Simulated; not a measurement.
# TlSbS2: distorted cells

These are results of an electronic-structure code, DFT PBE, scalar-relativistic, plane waves, PAW, not measurements.

Cutoff 420 eV; k points 10×10×8 on the computed 4-atom cell (Γ-centred); Gaussian smearing, width 0.10 eV; no spin polarisation.

Reference cell:

```yaml
crystal:
  lattice:
    - [4.12270, 0.00000, 0.00000]
    - [0.00000, 4.12270, 0.00000]
    - [0.00000, 0.00000, 5.82678]
  atoms:
    - { symbol: Tl, position: [0.00000, 0.00000, 0.00000] }
    - { symbol: Sb, position: [0.50000, 0.50000, 0.50000] }
    - { symbol: S, position: [0.00000, 0.00000, 0.50000] }
    - { symbol: S, position: [0.50000, 0.50000, 0.00000] }
```

Each variant moves atoms of this cell by the vectors given, if any (Å), and then applies a symmetric strain (tensor components, Cartesian axes). The reference cell isn't relaxed at this level. Energies are per atom at zero smearing, counted from the lowest variant. Pressure is positive in compression.

1. strain (xx yy zz yz xz xy, %) 0.11 0.11 -1.39 0.00 0.00 0.00
2. strain (xx yy zz yz xz xy, %) 1.81 1.81 10.81 0.00 0.00 0.00
3. strain (xx yy zz yz xz xy, %) -1.74 -1.74 -0.24 0.00 0.00 0.00
4. strain (xx yy zz yz xz xy, %) 3.62 3.62 -2.38 0.00 0.00 -2.81
5. strain (xx yy zz yz xz xy, %) 1.70 -2.73 -2.25 -0.70 -3.00 1.64; moves: Tl1 (-0.021, -0.003, 0.067); Sb2 (0.032, 0.018, -0.037); S3 (0.034, -0.062, 0.092); S4 (-0.044, 0.047, -0.121)
6. strain (xx yy zz yz xz xy, %) 3.95 3.95 -5.05 0.00 0.00 0.00
7. strain (xx yy zz yz xz xy, %) -1.41 -1.41 -7.41 0.00 0.00 0.00

```tsv
variant	ΔE (meV/atom)	P (GPa)	largest force (eV/Å)	space group
1	0.0	0.60	0.00	P4/mmm
2	96.4	-4.96	0.00	P4/mmm
3	9.6	2.18	0.00	P4/mmm
4	20.8	-1.78	0.00	Cmmm
5	21.7	2.07	0.45	P1
6	25.6	-0.48	0.00	P4/mmm
7	66.7	7.81	0.00	P4/mmm
```

Spin–orbit coupling is left out, which can shift energies with elements as heavy as these.

Time and hardware: 7 timed runs behind this (PBE single point; inputs of 4 atoms) took 4.6 to 30 s of wall time each (median 7 s), on one thread (processor not recorded). Launch command: `dft run input.yaml --threads 1 --pin off --max-ram 1331MiB --backend cpu --events-out ev --progress --plain --runs-dir out`. The program was a development build.
